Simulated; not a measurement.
Here is the system:

LaAlO$_{3}$:
```
CELL_PARAMETERS angstrom
      3.81236     0.00000     0.00000
      0.00000     3.81236     0.00000
      0.00000     0.00000     3.81236
ATOMIC_POSITIONS crystal
  La 0.50000 0.50000 0.50000
  Al 0.00000 0.00000 0.00000
  O  0.00000 0.50000 0.00000
  O  0.50000 0.00000 0.00000
  O  0.00000 0.00000 0.50000
```

This is the PBE-relaxed structure.

Problem. All from the unnamed program at the PBE level (PAW), unless another level is named. Predict the formation energy from the elements (no fitted shifts).

Solution. -3249 meV/atom.

Problem. What about the electron effective mass, band 2 of 2 at the edge?

Solution. 0.50 along [100], 0.54 along [110], 0.59 along [111] (mₑ).

Problem. Next, the conduction-band minimum?

Solution. at Γ.

Problem. What about the valence-band maximum?

Solution. at R.

Problem. Give the weight of the conduction-edge state by species (Voronoi cells).

Solution. La 57 %, O 43 %.

Space group Pm-3m (cubic perovskite). This is a known high-temperature phase of the composition, computed here at zero pressure and temperature. Symmetry was held in the PBE relaxation; whether a distortion lowers the energy is not shown. The references are the lowest solids computed at this level, not always the standard phases (solids in place of the gases). Scalar-relativistic: spin–orbit coupling is off unless named, which matters more the heavier the elements.

Potentials: the later of the program's two PAW sets.

Edges and masses are those of Kohn–Sham bands, whose gap is no quasiparticle gap.
